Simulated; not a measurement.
A model phase of chlorine, built of single atoms and not of Cl$_{2}$ molecules, is cubic.

Simulated powder pattern, Cu Kα, λ = 1.54184 Å (kinematic, ideal powder, no thermal factors, no anomalous dispersion; the 18 strongest lines at most, above 1 %, up to 2θ = 90°):

```tsv
2θ (°)	I/Imax (%)
36.36	100
52.37	15
65.43	29
77.23	9.0
88.49	13
```

Q: What lattice and cell parameters give these lines?

A: With 1/d² = (h² + k² + l²)/a², the values of sin²θ stand in the ratios 2 : 4 : 6 : 8 : 10. The positions alone would also fit a primitive cubic cell with a smaller by a factor √2 (1 : 2 : 3 : 4 : 5). The intensities decide: the second line is much weaker than the first, as for (200) with multiplicity 6 after (110) with 12; in the primitive cell the multiplicities would be 6 and then 12. Centring I, a = 3.4941 Å, b = 3.4941 Å, c = 3.4941 Å, α = 90.00°, β = 90.00°, γ = 90.00°. Lines: 36.36° (110), 52.37° (200), 65.43° (211), 77.23° (220), 88.49° (310). The structure behind the pattern has space group Im-3m (No. 229); the lines alone need not fix it.

The structure was relaxed: PBE, not spin-polarised, no dispersion term. The cell is a decorated prototype, which may or may not be a known phase. Analysis: spglib and pymatgen, 0.01 Å.
